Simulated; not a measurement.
VSi₂ in space group P6/mmm (No. 191; V on 1a, Si on 2d) at seven volumes, DFT-PBE with PAW potentials, shape and atoms relaxed at each. One row is withheld.

| V (Å³/atom) | P (GPa) |
|---|---|
| 11.895 | 17.87 |
| 12.287 | ? |
| 12.679 | 5.01 |
| 13.072 | 0.00 |
| 13.464 | -4.19 |
| 13.856 | -7.74 |
| 14.248 | -10.72 |

Question: Fit the shown pressures and predict the withheld one.

Answer: P = (3/2)B₀(x^(7/2) − x^(5/2))[1 + (3/4)(B′ − 4)(x − 1)] with x = (V₀/V)^(2/3). Least squares on the six rows gives V₀ = 13.073 Å³/atom, B₀ = 152 GPa, B′ = 4.63. At V = 12.287, x = 1.0422 and P = 10.88 GPa. The run itself gave 10.97 GPa.

The cell is a constructed one: a structure type filled with these elements; neither database checked (COD, Materials Project) lists it. COD files the formula under space group No. 181, so this cell is another polymorph or a model. Its standing as an ambient phase is unchecked. The cell was relaxed with PBE under the symmetry of its start; its stability against distortions is not shown here. The workflow began spin-polarised and lost its moments.

Potentials: the later of the program's two PAW sets.
